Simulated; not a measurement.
ZnSnP2:
```
ZnSnP2
1.0
   -2.81085     2.81085     5.64070
    2.81085    -2.81085     5.64070
    2.81085     2.81085    -5.64070
Zn Sn P
2 2 4
Cartesian
  0.00000   2.81085   2.82035
  0.00000   0.00000   0.00000
  2.81085   0.00000   2.82035
  0.00000   0.00000   5.64070
  1.40542   1.26789  -1.41018
  1.40542   1.54296   4.23053
  1.54296  -1.40542   7.05088
  1.26789   4.21627   1.41018
```

Relaxed with PBEsol. Special points in fractions of this cell's reciprocal vectors: Γ (0.000, 0.000, 0.000); X (0.000, 0.000, 0.500); P (0.250, 0.250, 0.250); N (0.000, 0.500, 0.000); M (0.500, 0.500, -0.500); S (0.312, 0.688, -0.312); S0 (-0.312, 0.312, 0.312); R (-0.124, 0.124, 0.500); G (0.500, 0.500, -0.124).

### Question
List the band energies nearest the valence-band maximum at these points for the unnamed program at the PBEsol level (PAW).

### Answer
In eV from the valence-band maximum; about four levels below and three above (degenerate sets whole), none deeper than 8.9 eV; points with the same levels are listed once.

```json
[
 {"k": "Γ", "below": "-2.61 -2.61 -0.01 0.00 0.00", "above": "0.80 1.24 1.48"},
 {"k": "X", "below": "-1.12 -1.12 -0.84 -0.84", "above": "1.04 1.04 2.79 2.79"},
 {"k": "P", "below": "-1.13 -1.13 -1.10 -1.10", "above": "1.60 1.60 2.67 2.67"},
 {"k": "N", "below": "-2.30 -1.98 -1.52 -1.03", "above": "2.46 2.57 2.67"},
 {"k": "M", "below": "-1.75 -1.75 -1.44 -1.44", "above": "1.23 1.23 1.25 1.25"},
 {"k": "S", "below": "-2.24 -1.96 -1.15 -0.99", "above": "1.46 2.26 2.53"},
 {"k": "R", "below": "-1.25 -1.25 -1.13 -1.13", "above": "1.39 1.39 3.37 3.37"}
]
```

Space group I-42d (chalcopyrite). Symmetry was held in the PBEsol relaxation. Scalar-relativistic: spin–orbit coupling is off unless named, which matters more the heavier the elements.

Potentials: the later of the program's two PAW sets.
